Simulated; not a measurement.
# Relaxation: CuS

Run with:

```bash
dft run input.yaml --threads 2 --pin off --max-ram 4096MiB --backend cpu --events-out ev --progress --plain --runs-dir out
```

input.yaml:

```yaml
crystal:
  lattice:
    - [0.0, 2.56868682, 2.56868682]
    - [2.56868682, 0.0, 2.56868682]
    - [2.56868682, 2.56868682, 0.0]
  atoms:
    - { symbol: Cu, position: [0.0, 0.0, 0.0], spin: 1.0 }
    - { symbol: S, position: [0.5, 0.5, 0.5] }
kpoints:
  mp_grid: { grid: [8, 8, 8], shift: [0, 0, 0] }
magnetization:
  spin_polarized: true
scf:
  occupations: { method: fermi_dirac }
  lower_state_search: "off"
hamiltonian:
  pseudopotentials: { kind: paw }
  xc: pbesol
basis:
  ecutwfc: 420
  fft_grid_basis: typed
relax:
  max_steps: 40
  cell: { p_target: 5.0 }
output:
  forces: true
  stress: true
  eigenvalues: true
  bader: true
  populations: true
  elf: true
  write_potential: true
  volumetric_format: npy
  dos:
    e_range: [-12, 8]
    de: 0.05
    projected: { site_lists: { Cu: [Cu], S: [S] } }
  write_density: true
checkpoint:
  read: saved_state
```

Origin of the cell: a known structure type with other elements, at an estimated volume, so it need not be a known compound.

The smearing width isn't typed, so it takes its default of 0.1 eV.

The saved state is a converged single point of the same cell.

Steps («new basis» is an SCF on plane waves selected anew at the same cell):

| step | ΔH (meV/atom) | max force component (eV/Å) | P (GPa) | volume (Å³) | SCF iterations | step was |
| --- | --- | --- | --- | --- | --- | --- |
| 1 | 0.0 | 0.000 | -15.41 | 33.90 | 16 | accepted |
| 2 | -241.0 | 0.000 | -5.57 | 29.18 | 8 | accepted |
| 3 | -268.9 | 0.000 | 13.40 | 25.40 | 9 | accepted |
| 4 | -284.8 | 0.000 | 3.84 | 26.94 | 8 | accepted |
| 5 | -285.3 | 0.000 | 4.99 | 26.73 | 8 | accepted |
| 6 | -284.0 | 0.000 | 4.99 | 26.73 | 7 | new basis |

The starting structure.

Space group Fm-3m (No. 225); the run's cell has a = 3.633 Å, b = 3.633 Å, c = 3.633 Å, α = 60.00°, β = 60.00°, γ = 60.00°. Shortest distances: Cu–S 2.57 Å.

After:

Space group Fm-3m (No. 225); the run's cell has a = 3.356 Å, b = 3.356 Å, c = 3.356 Å, α = 60.00°, β = 60.00°, γ = 60.00°. Shortest distances: Cu–S 2.37 Å, Cu–Cu 3.36 Å, S–S 3.36 Å.

```yaml
crystal:
  lattice:
    - [0.00000, 2.37308, 2.37308]
    - [2.37308, 0.00000, 2.37308]
    - [2.37308, 2.37308, 0.00000]
  atoms:
    - { symbol: Cu, position: [0.00000, 0.00000, 0.00000] }
    - { symbol: S, position: [0.50000, 0.50000, 0.50000] }
```

| Item | Value |
| --- | --- |
| Enthalpy lowered by | 284.0 meV/atom |
| Volume change | -21.15 % |
| Final pressure | 4.99 GPa |
| Relaxation steps listed | 6 |

Caveats: a starting moment was lost; no moments, though an odd count or open d shells may carry them; the relaxation held the start's symmetry, so the end may be a saddle point.

It ran for 17 s on 2 threads of Arm Neoverse V1, on a shared host, peak memory 0.31 GiB, from a saved density.
